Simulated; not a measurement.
A starting guess for TaTe:

```
CELL_PARAMETERS angstrom
      3.47658     0.00000     0.00000
      0.00000     3.47658     0.00000
      0.00000     0.00000     3.47658
ATOMIC_POSITIONS crystal
  Ta 0.00000 0.00000 0.00000
  Te 0.50000 0.50000 0.50000
```

**Question.** What pressure does r²SCAN in a plane-wave PAW code find here?

**Answer.** -8.5 GPa.

**Question.** Cell and atoms are relaxed under the start's symmetry. What changes?

**Answer.** The volume shrinks by 6.2 % and the energy changes by -37 meV/atom; space group Pm-3m. Structure at the end of this first relaxation, on a coarse k-mesh:
```
CELL_PARAMETERS angstrom
      3.40305     0.00000     0.00000
      0.00000     3.40305     0.00000
      0.00000     0.00000     3.40305
ATOMIC_POSITIONS crystal
  Ta 0.00000 0.00000 0.00000
  Te 0.50000 0.50000 0.50000
```

The start of the workflow was typed in or built on a structure type; neither database checked (COD, Materials Project) lists it. Its standing as an ambient phase is unchecked. The r²SCAN relaxation kept the symmetry of its start; whether a distortion lowers the energy is not shown. No spin polarisation was allowed. Its formation energy is positive at this level, so the cell may be metastable or incomplete. Scalar-relativistic: spin–orbit coupling is off unless named, which matters more the heavier the elements.

Potentials: the later of the program's two PAW sets.
